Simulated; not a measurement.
According to PBEsol in a plane-wave PAW code, AlV₂C in the hexagonal phase (P6_3/mmc; Al on 2c, V on 4f, C on 2a) relaxes to a = 2.879 Å, c = 13.022 Å. Al has 12 nearest neighbours from 2.72 Å (anticuboctahedral); C has 6 nearest neighbours from 2.00 Å (octahedral). Against the elements it lies at -0.57 eV/atom, with no fitted shifts.

Electronic character: metallic (no gap).

The bulk modulus is 185 GPa. The relaxed-ion elastic constants in GPa are C11 = 356, C12 = 82.9, C13 = 109, C33 = 340, C44 = 159. The elastic constants imply a Debye temperature near 766 K. The highest mode at Γ lies at 723 cm^-1.

Symmetry was held in the PBEsol relaxation; of distortions, only those at the zone centre were tested. The run is not spin-polarised. As this level gives no gap, shear constants depend on the k-mesh and smearing (Fermi–Dirac, 0.1 eV here). As this level gives no gap, phonon frequencies hold no LO–TO term and depend on the k-mesh and smearing (Fermi–Dirac, 0.1 eV here). The references are the lowest solids computed at this level, not always the standard phases.

Potentials: the earlier of the program's two PAW sets. The files were generated under PBE; for other functionals the program regenerates the frozen cores, and for LDA and PBEsol the local potential too.
